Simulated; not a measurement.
Input file of a DFT run on ThTe2 with the program:

```yaml
crystal:
  lattice:
    - [7.6849097683, 0.0, 0.0]
    - [0.0, 7.6849097683, 0.0]
    - [0.0, 0.0, 4.5970719685]
  atoms:
    - { symbol: Th, position: [0.0, 0.0, 0.0] }
    - { symbol: Th, position: [0.5, 0.5, 0.5] }
    - { symbol: Te, position: [0.3086887358, 0.3086887358, 0.0] }
    - { symbol: Te, position: [0.8086887358, 0.1913112642, 0.5] }
    - { symbol: Te, position: [0.1913112642, 0.8086887358, 0.5] }
    - { symbol: Te, position: [0.6913112642, 0.6913112642, 0.0] }
basis:
  ecutwfc: 420
  ecutrho_ratio: 4
kpoints:
  mp_grid: { grid: [4, 4, 4] }
hamiltonian:
  xc: pbesol
scf:
  occupations: { method: gaussian, width: 0.05 }
output:
  forces: true
  stress: true
  eigenvalues: true
relax:
  f_tol: 0.04
  max_steps: 40
  cell: { stress_tol: 0.4, fix: [volume] }
```

The start was a prototype's sites filled with these elements, not a measured cell.

Output, machine lines left out:

```
Pseudopotentials: kind: paw
Pseudopotential: Th, paw, valence charge 12, recommended cutoff 420 eV (normal), Th.paw
Pseudopotential: Te, paw, valence charge 16, recommended cutoff 420 eV (normal), Te.paw
Crystal: 6 atoms, lattice volume = 271.493 Å³
Basis set: ecut = 420 eV, 5291 PW (Γ), exchange–correlation on 108×108×64 points (8 copies of the dense FFT grid, shifted against one another)
Bands: 53, of which v1, the nominal top of the filled ones, is band 44 counted from 1 (43 counted from 0)
Symmetry: 16 space group operations
Space group: P42/mnm (ITA 136), of the structure as read, at distance tolerance 6.5e-5 Å
k-points: 18 of 64
Initial density: superposition of atomic densities (neutral atoms: chi_scale 0, normalization atom), corrected by the library's trained network
Initial wavefunctions: pseudopotential atomic-orbital guess
Functional: x = pbesol(κ = 0.804, μ = 0.12346), c = pbesol(β = 0.046)
```

```
SCF iter   1: F=—  HF=-53723.629122 eV  |F-HF|=—  |Δ(HF+E_count)|=         —  Δρ=2.27e-3  dr2=1.62e-2  ethr=1.77e-3  ⟨swp⟩=7.2  Hψ=3453  notcnv=0
SCF iter   2: F=—  HF=-53723.622853 eV  |F-HF|=—  |Δ(HF+E_count)|=   6.27e-3  Δρ=1.36e-3  dr2=3.54e-3  ethr=1.85e-5  ⟨swp⟩=2.9  Hψ=2014  notcnv=0  defer=52
SCF iter   3: F=—  HF=-53723.624300 eV  |F-HF|=—  |Δ(HF+E_count)|=   1.45e-3  Δρ=3.50e-4  dr2=3.52e-4  ethr=4.02e-6  ⟨swp⟩=2.0  Hψ=1675  notcnv=0  defer=52
SCF iter   4: F=—  HF=-53723.624394 eV  |F-HF|=—  |Δ(HF+E_count)|=   9.49e-5  Δρ=1.34e-4  dr2=6.10e-5  ethr=4.00e-7  ⟨swp⟩=2.9  Hψ=1634  notcnv=0  defer=52
SCF iter   5: F=—  HF=-53723.624590 eV  |F-HF|=—  |Δ(HF+E_count)|=   1.95e-4  Δρ=3.18e-5  dr2=5.46e-6  ethr=6.93e-8  ⟨swp⟩=2.4  Hψ=1408  notcnv=0  defer=48
SCF iter   6: F=—  HF=-53723.624599 eV  |F-HF|=—  |Δ(HF+E_count)|=   9.48e-6  Δρ=1.10e-5  dr2=7.88e-7  ethr=6.20e-9  ⟨swp⟩=3.0  Hψ=1741  notcnv=0  defer=48
SCF iter   7: F=-53723.624600 eV  HF=-53723.624600 eV  |F-HF|=4.24e-8  |Δ(HF+E_count)|=   7.53e-7  Δρ=4.03e-6  dr2=9.26e-8  ethr=1.14e-10  ⟨swp⟩=12.1  Hψ=5485  notcnv=0
SCF 1 converged in 7 iterations: F = -53723.624600 eV  dr2 = 9.26e-8
relax step   1: F+E_penalty+E_count = -53723.62459997 eV  Δ(F+E_penalty+E_count) = +0.000e0 eV  max|allowed force component| = 2.014e-1 eV/Å  Δτ_max = 0.0000 Å  P = -3.173 GPa  Ω = 271.493 Å³  fix = [volume]  reactions: volume -3.173 GPa  (7 SCF iters, dr2 threshold 1.00e-7 eV, accepted)
SCF iter   1: F=—  HF=-53723.681991 eV  |F-HF|=—  |Δ(HF+E_count)|=         —  Δρ=2.54e-3  dr2=4.01e-2  ethr=4.23e-5  ⟨swp⟩=1.9  Hψ=5005  notcnv=0
...
SCF 2 converged in 7 iterations: F = -53723.670590 eV  dr2 = 7.21e-8
...
SCF iter   2: F=—  HF=-53723.670525 eV  |F-HF|=—  |Δ(HF+E_count)|=   3.60e-4  Δρ=3.80e-5  dr2=1.23e-7  ethr=4.36e-10  ⟨swp⟩=3.3  Hψ=1994  notcnv=0
SCF iter   3: F=—  HF=-53723.670596 eV  |F-HF|=—  |Δ(HF+E_count)|=   7.18e-5  Δρ=1.66e-6  dr2=1.24e-8  ethr=1.40e-10  ⟨swp⟩=2.0  Hψ=1227  notcnv=0
SCF iter   4: F=-53723.670596 eV  HF=-53723.670596 eV  |F-HF|=9.41e-9  |Δ(HF+E_count)|=   7.30e-8  Δρ=7.39e-7  dr2=3.81e-9  ethr=4.36e-12  ⟨swp⟩=6.6  Hψ=3554  notcnv=0
SCF 3 converged in 4 iterations: F = -53723.670596 eV  dr2 = 3.81e-9
```

```
SCF converged after 4 iterations
Free energy (F): -53723.670596 eV
E sigma→0 (E₀):  -53723.670596 eV
Fermi energy:    6.749274 eV
--- Forces (eV/Å), atoms counted from 1 ---
  atom   1  Th     0.00000000     0.00000000     0.00000000
  atom   2  Th     0.00000000     0.00000000     0.00000000
  atom   3  Te     0.00150863     0.00150863     0.00000000
  atom   4  Te     0.00150863    -0.00150863     0.00000000
  atom   5  Te    -0.00150863     0.00150863     0.00000000
  atom   6  Te    -0.00150863    -0.00150863     0.00000000
--- Stress (GPa, compression-positive) ---
       -4.049866       0.000000       0.000000
        0.000000      -4.049866       0.000000
        0.000000       0.000000      -3.557118
  P = ⅓ Tr σ = -3.8856 GPa (-38.856 kbar)
--- Band table (eV; the first three rows and the last of 18) ---
  k-point 0: bands = ["-33.7315", "-33.7307", "-29.3977", "-29.3972", "-29.3967", "-29.3965", "-29.3964", "-29.3964", "-29.3962", "-29.3962", "-29.3803", "-29.3801", "-29.3801", "-29.3794", "-29.3650", "-29.3650", "-29.3642", "-29.3640", "-29.3601", "-29.3598", "-29.3598", "-29.3595", "-11.6506", "-11.6506", "-11.5661", "-11.5661", "-11.5493", "-11.5371", "-4.2742", "-3.7973", "-3.3710", "-3.3710", "2.3981", "3.2096", "3.7597", "4.1707", "4.1707", "4.6912", "4.6912", "5.1812", "5.6117", "5.6372", "5.6372", "6.4091", "7.0894", "7.4099", "7.9821", "7.9821", "8.0760", "8.1223", "8.1451", "8.1679", "8.1679"]
  k-point 1: bands = ["-33.7305", "-33.7300", "-29.3973", "-29.3972", "-29.3966", "-29.3966", "-29.3962", "-29.3962", "-29.3955", "-29.3954", "-29.3801", "-29.3801", "-29.3801", "-29.3796", "-29.3647", "-29.3647", "-29.3644", "-29.3642", "-29.3601", "-29.3599", "-29.3599", "-29.3596", "-11.6522", "-11.6444", "-11.6166", "-11.6166", "-11.5623", "-11.5623", "-3.9530", "-3.5864", "-3.5238", "-3.5238", "2.8622", "3.5743", "3.9315", "3.9315", "4.0968", "4.2187", "4.5085", "5.2174", "5.2174", "5.2645", "5.2645", "6.0678", "7.4869", "7.6139", "7.8538", "7.8538", "7.8556", "8.0731", "8.1055", "8.1728", "8.1728"]
  k-point 2: bands = ["-33.7294", "-33.7294", "-29.3971", "-29.3971", "-29.3969", "-29.3969", "-29.3961", "-29.3961", "-29.3941", "-29.3941", "-29.3801", "-29.3801", "-29.3799", "-29.3799", "-29.3646", "-29.3646", "-29.3644", "-29.3644", "-29.3599", "-29.3599", "-29.3599", "-29.3599", "-11.7486", "-11.7486", "-11.5747", "-11.5747", "-11.5658", "-11.5658", "-3.6741", "-3.6741", "-3.4957", "-3.4957", "3.4124", "3.4124", "3.9432", "3.9432", "4.2303", "4.2303", "4.4970", "4.4970", "5.0156", "5.0156", "5.4759", "5.4759", "7.8016", "7.8016", "7.9153", "7.9153", "7.9873", "7.9873", "8.0738", "8.0738", "8.1461"]
  k-point 17: bands = ["-33.7294", "-33.7294", "-29.3971", "-29.3971", "-29.3969", "-29.3969", "-29.3961", "-29.3961", "-29.3941", "-29.3941", "-29.3801", "-29.3801", "-29.3799", "-29.3799", "-29.3645", "-29.3645", "-29.3644", "-29.3644", "-29.3599", "-29.3599", "-29.3599", "-29.3599", "-11.7485", "-11.7485", "-11.5748", "-11.5748", "-11.5661", "-11.5661", "-3.6907", "-3.6907", "-3.4729", "-3.4729", "3.1907", "3.1907", "3.8547", "3.8547", "4.2303", "4.2303", "4.5098", "4.5098", "5.4688", "5.4688", "5.7994", "5.7994", "7.7975", "7.7975", "7.7991", "7.7991", "8.0314", "8.0314", "8.0814", "8.0814", "8.1268"]
--- Relaxed structure (2 steps of the walk, 2 accepted, 1 SCFs on fresh bases) ---
  F+E_penalty+E_count = -53723.67059643 eV   max|allowed force component| = 1.509e-3 eV/Å   (the final SCF, on the basis selected at the relaxed cell)
  cell:  # Å, volume = 271.4931 Å³
    - [7.63647, 0.00000, 0.0]
    - [0.00000, 7.63647, 0.0]
    - [0.0, 0.0, 4.65557]
  atoms:
    - { symbol: Th, position: [0.00000, 0.00000, 0.0] }
    - { symbol: Th, position: [0.5, 0.5, 0.50000] }
    - { symbol: Te, position: [0.30455, 0.30455, 0.0] }
    - { symbol: Te, position: [0.80455, 0.19545, 0.50000] }
    - { symbol: Te, position: [0.19545, 0.80455, 0.50000] }
    - { symbol: Te, position: [0.69545, 0.69545, 0.0] }
```

In short (PBEsol): energy lowered by 7.7 meV/atom, pressure -3.9 GPa, gap on the mesh 0.68 eV.

It took roughly 110 core-seconds on a shared host.

Semilocal functionals underestimate band gaps, commonly by a third or more. For elements this heavy, spin–orbit coupling would shift levels and gaps; it isn't included here. The k-mesh is coarse, so small energy differences aren't converged.
